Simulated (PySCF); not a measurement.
## H3GeO3+ cation (charge +1, singlet; SMILES O[Ge+](O)O): properties at several levels of theory

```tsv
quantity	value	level	conditions
highest occupied level	-15.72 eV	B3LYP/def2-TZVP, PySCF	[1]
highest occupied level	-20.54 eV	HF/def2-TZVP, PySCF	[2]
highest occupied level	-14.26 eV	PBE/def2-TZVP, PySCF	[1]
orbital gap	7.11 eV	B3LYP/def2-TZVP, PySCF	[1]
orbital gap	16.44 eV	HF/def2-TZVP, PySCF	[2]
orbital gap	5.00 eV	PBE/def2-TZVP, PySCF	[1]
```

[1] gas phase, geometry PBE-D3(BJ)/def2-SVP. [2] gas phase, geometry ωB97X-D3(BJ)/def2-SVP.

Levels differ between rows, so values are not all on one footing.
